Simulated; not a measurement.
## MoS2 with indium replacing Mo, one structure, two calculations

Cell: a supercell of MoS2 (space group P6_3/mmc) built from a COD entry, with the ions relaxed around the defect (PBE).

Space group Pm (No. 6); a = 6.3380, b = 12.3240, c = 8.3844 Å, β = 100.89°.

| site | Wyckoff | site symmetry | x | y | z |
| --- | --- | --- | --- | --- | --- |
| In | 1b | m | 0.2250 | 0.5000 | 0.8923 |
| Mo2 | 1b | m | 0.7211 | 0.5000 | 0.8836 |
| Mo3 | 1b | m | 0.8788 | 0.5000 | 0.5483 |
| Mo4 | 1b | m | 0.3939 | 0.5000 | 0.5468 |
| Mo5 | 1b | m | 0.5623 | 0.5000 | 0.2311 |
| Mo6 | 1b | m | 0.0528 | 0.5000 | 0.2326 |
| Mo7 | 1a | m | 0.9443 | 0.0000 | 0.7778 |
| Mo8 | 1a | m | 0.4445 | 0.0000 | 0.7778 |
| Mo9 | 1a | m | 0.6111 | 0.0000 | 0.4444 |
| Mo10 | 1a | m | 0.1110 | 0.0000 | 0.4444 |
| Mo11 | 1a | m | 0.2778 | 0.0000 | 0.1113 |
| Mo12 | 1a | m | 0.7778 | 0.0000 | 0.1111 |
| S13 | 2c | 1 | 0.2222 | 0.1268 | 0.8891 |
| S14 | 2c | 1 | 0.7222 | 0.1267 | 0.8889 |
| S15 | 2c | 1 | 0.8887 | 0.1267 | 0.5555 |
| S16 | 2c | 1 | 0.3888 | 0.1267 | 0.5555 |
| S17 | 2c | 1 | 0.5557 | 0.1267 | 0.2222 |
| S18 | 2c | 1 | 0.0554 | 0.1267 | 0.2224 |
| S19 | 2c | 1 | 0.9262 | 0.6313 | 0.7664 |
| S20 | 2c | 1 | 0.4579 | 0.6316 | 0.7649 |
| S21 | 2c | 1 | 0.6124 | 0.6305 | 0.4419 |
| S22 | 2c | 1 | 0.1103 | 0.6273 | 0.4497 |
| S23 | 2c | 1 | 0.2821 | 0.6305 | 0.1330 |
| S24 | 2c | 1 | 0.7780 | 0.6255 | 0.1094 |

One atom of each set is listed; the run and its k-mesh use a cell of 36 atoms with edges of 9.51, 6.34, 12.32 Å.

First run. The numbers come from a DFT calculation (PBE, plane waves and PAW, scalar-relativistic, collinear spin, 420 eV cutoff, Γ-centred 3×4×2 k-points, Fermi–Dirac smearing 0.01 eV). Start moments as typed (μB): 1 on each In, none on the rest.

| site | V_zz (10²¹ V/m²) | η | m (μB) |
| --- | --- | --- | --- |
| In | -5.19 | 0.39 | 0.01 |
| Mo2 | -11.62 | 0.07 | 0.29 |
| Mo3 | -9.11 | 0.37 | -0.01 |
| Mo4 | -8.11 | 0.50 | -0.02 |
| Mo5 | -10.03 | 0.36 | 0.08 |
| Mo6 | -10.50 | 0.43 | 0.04 |
| Mo12 | -7.50 | 0.01 | 0.00 |
| S16 | -5.10 | 0.01 | 0.00 |
| S19 | -2.79 | 0.99 | 0.06 |
| S20 | 2.80 | 0.95 | 0.06 |
| S21 | -3.96 | 0.17 | 0.01 |
| S22 | -5.08 | 0.26 | 0.01 |
| S23 | -4.42 | 0.67 | 0.01 |
| S24 | -6.04 | 0.17 | 0.00 |

Second run. The same atoms and settings, except that the functional is r2SCAN and the cutoff is 500 eV.

Problem. Given the first result, estimate the second.

Solution. 

```json
{"site": "In", "V_zz": "-5.99", "η": "0.13", "change of V_zz": "-0.80", "m (μB)": "0.01"}
{"site": "Mo2", "V_zz": "-11.61", "η": "0.07", "change of V_zz": "+0.01", "m (μB)": "0.51"}
{"site": "Mo3", "V_zz": "-9.62", "η": "0.45", "change of V_zz": "-0.51", "m (μB)": "-0.17"}
{"site": "Mo4", "V_zz": "-8.29", "η": "0.60", "change of V_zz": "-0.18", "m (μB)": "-0.19"}
{"site": "Mo5", "V_zz": "-10.21", "η": "0.37", "change of V_zz": "-0.18", "m (μB)": "0.21"}
{"site": "Mo6", "V_zz": "-10.58", "η": "0.45", "change of V_zz": "-0.08", "m (μB)": "0.16"}
{"site": "Mo12", "V_zz": "-7.64", "η": "0.01", "change of V_zz": "-0.14", "m (μB)": "0.00"}
{"site": "S16", "V_zz": "-5.23", "η": "0.01", "change of V_zz": "-0.13", "m (μB)": "0.00"}
{"site": "S19", "V_zz": "-4.44", "η": "0.77", "change of V_zz": "-1.65", "m (μB)": "0.03"}
{"site": "S20", "V_zz": "-4.50", "η": "0.75", "change of V_zz": "–", "m (μB)": "0.03"}
{"site": "S21", "V_zz": "-3.89", "η": "0.31", "change of V_zz": "+0.07", "m (μB)": "0.00"}
{"site": "S22", "V_zz": "-5.17", "η": "0.22", "change of V_zz": "-0.09", "m (μB)": "0.02"}
{"site": "S23", "V_zz": "-5.03", "η": "0.75", "change of V_zz": "-0.61", "m (μB)": "0.01"}
{"site": "S24", "V_zz": "-6.07", "η": "0.12", "change of V_zz": "-0.03", "m (μB)": "-0.02"}
```

The largest change of V_zz along a kept axis is on S19, from -2.79 to -4.44. In per cent, |V_zz| changes by +16 on In, 0 to +6 on Mo, -2 to +59 on S (all sites that start above 2, bar those whose gradient vanishes or changes sign or whose main axis turns by over 40°). Where |V_zz| stays above 0.1 and the axes keep their order, η moves most on In, from 0.39 to 0.13. On S20 the largest principal value lies along another axis in the second run, so the two V_zz can't be compared directly. The table leaves out 10 of the 24 sites, with |V_zz| up to 7.71; their tensors move by 0.14 at most along any direction. The statements above cover all sites. The absolute magnetisation of the cell goes from 1.2 to 2.4 μB.

The defect repeats with the cell of 36 atoms, so it feels its images: sites between two images don't show the values beside a lone defect, and zeros or small values of η there can come from the images' arrangement. Mo and S carry a gradient in the pure host already, so the values there aren't the defect's effect alone. The relaxation keeps the site symmetry m of the start, so the impurity can move only within its mirror plane; a distortion that would localise the partly filled state isn't explored. The shape of the repeated cell lowers the symmetry of the defect's site from -6m2 to m, so η and the spread among like neighbours partly reflect the cell. The defect cell has no gap above 0.1 eV on its mesh, so the values can hang on the smearing and the k-mesh. Without spin–orbit coupling (the program notes it for In and Mo) the gradients can shift by some per cent, and by up to a factor of two as the program warns. The run lost most of its start moments on In; a state with other moments may lie lower.
For the second run: The program didn't check the stability of this electronic state in full, so a lower one may lie near.

Of two timed runs behind this (inputs of 36 atoms), the shorter took 10 min of wall time and the longer 15 min, on 4 threads of Arm Neoverse V2. Launch command: `dft run input.yaml --threads 4 --pin off --max-ram 10240MiB --backend cpu --events-out ev --progress --plain --runs-dir out`. The machines were shared, so the times are rough. The program was a development build.
